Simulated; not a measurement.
B (α-B12, R-3m) at seven volumes, DFT-PBEsol with PAW potentials, shape and atoms relaxed at each. One row is withheld.

```csv
V (Å³/atom),P (GPa),gap on the k-mesh (eV)
6.507,24.53,0.90
6.721,?,?
6.936,7.02,1.21
7.150,-0.01,1.36
7.365,-6.09,1.47
7.579,-11.32,1.55
7.794,-15.80,1.63
```

Problem. Fit the shown pressures and predict the withheld one.

Solution. P = (3/2)B₀(x^(7/2) − x^(5/2))[1 + (3/4)(B′ − 4)(x − 1)] with x = (V₀/V)^(2/3). Least squares on the six rows gives V₀ = 7.150 Å³/atom, B₀ = 217 GPa, B′ = 3.88. At V = 6.721, x = 1.0421 and P = 15.14 GPa. The run itself gave 15.14 GPa.

Problem. Do the same for the gap.

Solution. A parabola in y = ln(V/V₀) gives E_g = 1.35 + (4.0)y + (-9)y² eV; at y = -0.0619 that is 1.07 eV. The run gave 1.06 eV.

The PBEsol relaxation kept the symmetry of its start.

Potentials: the later of the program's two PAW sets.
